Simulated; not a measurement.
The relaxed structure here is a generated cell of Ir: the first start was made by placing the elements on the sites of a structure type, and the end was not matched to a known phase here, so it may be hypothetical. Known forms of Ir include space group No. 225.

One stationary structure of Ir. The numbers are results of PBEsol (plane waves to 420 eV, PAW, scalar-relativistic), not measurements.

```cif
data_Ir8
_chemical_formula_sum 'Ir8'
_space_group_name_H-M_alt 'P 1'
_space_group_IT_number 1
_cell_length_a 4.89122
_cell_length_b 4.89122
_cell_length_c 4.89122
_cell_angle_alpha 90.000
_cell_angle_beta 90.000
_cell_angle_gamma 90.000
loop_
_space_group_symop_operation_xyz
  'x, y, z'
loop_
_atom_site_label
_atom_site_type_symbol
_atom_site_fract_x
_atom_site_fract_y
_atom_site_fract_z
_atom_site_occupancy
Ir1 Ir 0.15294 0.15294 0.15294 1
Ir2 Ir 0.65294 0.34706 0.84706 1
Ir3 Ir 0.84706 0.65294 0.34706 1
Ir4 Ir 0.34706 0.84706 0.65294 1
Ir5 Ir 0.84706 0.84706 0.84706 1
Ir6 Ir 0.34706 0.65294 0.15294 1
Ir7 Ir 0.15294 0.34706 0.65294 1
Ir8 Ir 0.65294 0.15294 0.34706 1
```

Q: Find the space group and the Wyckoff positions (tolerance 0.01 Å).

A: Space group Pa-3 (No. 205); a = 4.8912 Å, b = 4.8912 Å, c = 4.8912 Å, α = 90.00°, β = 90.00°, γ = 90.00°

```tsv
atom	site	symmetry	x	y	z
Ir	8c	.3.	0.1529	0.1529	0.1529
```

Q: Give the shortest distances between elements (the closest pairs, up to four, under 3.6 Å).

A: Ir–Ir 2.59 Å.

```yaml
volume_per_atom: 14.63 Å³
density: 21.82 g/cm³
band_gap: zero (metallic)
Density of states at the Fermi level: about 1.1 states/eV/atom (0.05 eV Fermi–Dirac broadening, 10×10×10 k-mesh)
```

No spin polarisation in the result.

The run could not lose the symmetry of its start: the end is stationary, and may be a saddle point rather than a minimum.
